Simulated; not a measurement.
KNbO$_{3}$:
```yaml
crystal:
  lattice:
    - [2.82887, 1.63325, 2.31640]
    - [-2.82887, 1.63325, 2.31640]
    - [0.00000, -3.26650, 2.31640]
  atoms:
    - { symbol: K, position: [0.98573, 0.98573, 0.98573] }
    - { symbol: Nb, position: [0.49633, 0.49633, 0.49633] }
    - { symbol: O, position: [0.96950, 0.47096, 0.47096] }
    - { symbol: O, position: [0.47096, 0.96950, 0.47096] }
    - { symbol: O, position: [0.47096, 0.47096, 0.96950] }
```

Relaxed with PBEsol.

**Question.** Give the optical modes at the zone centre with their infrared activity from DFPT, PBEsol in a plane-wave PAW code.

**Answer.** Transverse frequencies, without the LO–TO term; a row sums one degenerate level.

```
ω (cm⁻¹)  degeneracy  IR ((D/Å)²/amu)     activity  symmetry
--------  ----------  ---------------  -----------  --------
177                2             0.22           IR         E
179                1             0.28           IR        A1
205                2           105.39           IR         E
241                1            37.94           IR        A1
244                1             0.00  IR-inactive        A2
273                2             0.00  IR-inactive         E
513                2            63.46           IR         E
568                1            28.41           IR        A1
```

**Question.** How high does the top mode go among those that the LO–TO term moves?

**Answer.** 803 cm⁻¹ for q along x, 803 cm⁻¹ for q along y, 796 cm⁻¹ for q along z.

Space group R3m. This is a known low-temperature phase of the composition, computed here at zero pressure and temperature. The cell was relaxed with PBEsol under the symmetry of its start; of distortions, only those at the zone centre were tested. The run is not spin-polarised.

Potentials: the later of the program's two PAW sets.
